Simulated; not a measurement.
thiophene on a (100) slab of Al (Fm-3m (No. 225)), 4 planes, outer planes Al (top) and Al (bottom), 1 a cell of 71.4 Å², relaxed and still whole (its atoms last):

```yaml
crystal:
  lattice:
    - [8.44864, 0.00000, 0.00000]
    - [0.00000, 8.44864, 0.00000]
    - [0.00000, 0.00000, 26.86519]
  atoms:
    - { symbol: Al, position: [0.16667, 0.16667, 0.29778] }
    - { symbol: Al, position: [0.16667, 0.50000, 0.29778] }
    - { symbol: Al, position: [0.16667, 0.83333, 0.29778] }
    - { symbol: Al, position: [0.50000, 0.16667, 0.29778] }
    - { symbol: Al, position: [0.50000, 0.50000, 0.29778] }
    - { symbol: Al, position: [0.50000, 0.83333, 0.29778] }
    - { symbol: Al, position: [0.83333, 0.16667, 0.29778] }
    - { symbol: Al, position: [0.83333, 0.50000, 0.29778] }
    - { symbol: Al, position: [0.83333, 0.83333, 0.29778] }
    - { symbol: Al, position: [0.33333, 0.33333, 0.37191] }
    - { symbol: Al, position: [0.33333, 0.66667, 0.37191] }
    - { symbol: Al, position: [0.33333, 0.00000, 0.37191] }
    - { symbol: Al, position: [0.66667, 0.33333, 0.37191] }
    - { symbol: Al, position: [0.66667, 0.66667, 0.37191] }
    - { symbol: Al, position: [0.66667, 0.00000, 0.37191] }
    - { symbol: Al, position: [0.00000, 0.33333, 0.37191] }
    - { symbol: Al, position: [0.00000, 0.66667, 0.37191] }
    - { symbol: Al, position: [0.00000, 0.00000, 0.37191] }
    - { symbol: Al, position: [0.50169, 0.49931, 0.45424] }
    - { symbol: Al, position: [0.50135, 0.83282, 0.45430] }
    - { symbol: Al, position: [0.50114, 0.16572, 0.45425] }
    - { symbol: Al, position: [0.83433, 0.49933, 0.45417] }
    - { symbol: Al, position: [0.83443, 0.83301, 0.45432] }
    - { symbol: Al, position: [0.83416, 0.16602, 0.45441] }
    - { symbol: Al, position: [0.16813, 0.49944, 0.45394] }
    - { symbol: Al, position: [0.16786, 0.83283, 0.45431] }
    - { symbol: Al, position: [0.16753, 0.16607, 0.45430] }
    - { symbol: Al, position: [0.66876, 0.66503, 0.53293] }
    - { symbol: Al, position: [0.66772, 0.99882, 0.53245] }
    - { symbol: Al, position: [0.66705, 0.33270, 0.53275] }
    - { symbol: Al, position: [0.00205, 0.66654, 0.53188] }
    - { symbol: Al, position: [0.00101, 0.99987, 0.53284] }
    - { symbol: Al, position: [0.00068, 0.33313, 0.53235] }
    - { symbol: Al, position: [0.33521, 0.66565, 0.53219] }
    - { symbol: Al, position: [0.33484, 0.99909, 0.53274] }
    - { symbol: Al, position: [0.33359, 0.33238, 0.53199] }
    - { symbol: C, position: [0.61097, 0.61189, 0.65763] }
    - { symbol: C, position: [0.55880, 0.45182, 0.65771] }
    - { symbol: C, position: [0.68252, 0.34588, 0.65912] }
    - { symbol: S, position: [0.86230, 0.44156, 0.66065] }
    - { symbol: C, position: [0.77350, 0.62451, 0.65905] }
    - { symbol: H, position: [0.53204, 0.71353, 0.65619] }
    - { symbol: H, position: [0.43515, 0.41619, 0.65617] }
    - { symbol: H, position: [0.67796, 0.21753, 0.65929] }
    - { symbol: H, position: [0.84563, 0.73078, 0.65880] }
```

All numbers below come from DFT PBE+D3(BJ), scalar-relativistic, plane waves, PAW. Plane waves to 420 eV, a k mesh through Γ of 3×3×1 on the computed 45-atom cell and Gaussian smearing (0.10 eV); no spin polarisation. The cell repeats along c with a dipole correction in the vacuum.

It binds with 0.45 eV a molecule against the clean slab and the free molecule (no zero-point or thermal terms); its shortest contact is C–Al 3.40 Å. Take first-order desorption with no barrier to adsorption, no reaction on the face and an assumed prefactor of 10^13 s⁻¹.

Question: How long does a molecule stay at 300 K?

Answer: τ = ν⁻¹·exp(E/k_BT) with k_BT = 0.0259 eV: E/k_BT = 17.4, so τ ≈ 4×10^-6 s. At about one hit a site a second (10⁻⁶ mbar) the coverage is near τ × 1 s⁻¹, so a layer needs roughly 3×10^-1 mbar.

Question: Where does its peak lie in a desorption experiment heated at 5 K/s?

Answer: The peak obeys E/(k_B·T_p²) = (ν/β)·exp(−E/k_BT_p). Solving gives T_p ≈ 174 K (E/k_BT_p = 30.1). An error of 0.1 eV in E moves it by about 39 K, and larger molecules have larger prefactors, which lowers it.

Question: Is this physisorption or chemisorption?

Answer: The tightest contact, S–Al 3.75 Å, is 1.66 times the sum of covalent radii, and deformation and lateral interaction add up to 0.00 eV; about 0.05 e cross the plane between them. This is physisorption.

Wall-clock times, where recorded: PBE+D3(BJ) cell relaxation, 2.6 s on 2 threads; PBE+D3(BJ) single point (3 runs, 9 to 45 atoms), 7.5 to 37 s each on 4 threads; PBE+D3(BJ) relaxation (5 runs, 9 to 45 atoms), 34 s to 21 min each on 4 threads. They ran on various Arm Neoverse and Intel Xeon processors. Launch command of the longest: `dft run input.yaml --threads 4 --pin off --max-ram 10240MiB --backend cpu --events-out ev --progress --plain --runs-dir out`. Each time covers all that its run computed. The hosts were shared, and the program was a development build.
